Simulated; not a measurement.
NiO (nearly rock salt, R-3m) under volume change, PBEsol in a plane-wave PAW code, shape and atoms relaxed at each volume.

```
V (Å³/atom)  E − E(relaxed) (meV/atom)  P (GPa)
-----------  -------------------------  -------
7.959                             58.5    25.99
8.221                                …        …
8.484                              5.8     7.25
8.746                              0.0    -0.01
9.008                                …        …
9.271                             19.7   -11.36
9.533                             42.0   -15.77
```

Question: What belongs in the gaps?

Answer: 
- 9.008, E − E(relaxed) (meV/atom): 5.2
- 9.008, P (GPa): -6.16
- 8.221, E − E(relaxed) (meV/atom): 24.5
- 8.221, P (GPa): 15.84

Question: What does a third-order Birch–Murnaghan fit give for V₀, B₀ and B′?

Answer: V₀ = 8.75 Å³/atom, B₀ = 222 GPa, B′ = 4.5.

The cell lies within 0.08 Å of space group Fm-3m (rock salt), so the lower symmetry may be a remainder of the relaxation or due to the spin order. The PBEsol relaxation kept the symmetry of its start, as lowered by the spin order. Magnetic state: antiferromagnetic, chosen from 5 collinear starts compared on coarse meshes (ties went to the first, and starts can fall back to one state), not a proven ground state. Textbook magnetic order: antiferromagnetic. No Hubbard U is applied.

Potentials: the earlier of the program's two PAW sets. The files were generated under PBE; for other functionals the program regenerates the frozen cores, and for LDA and PBEsol the local potential too.
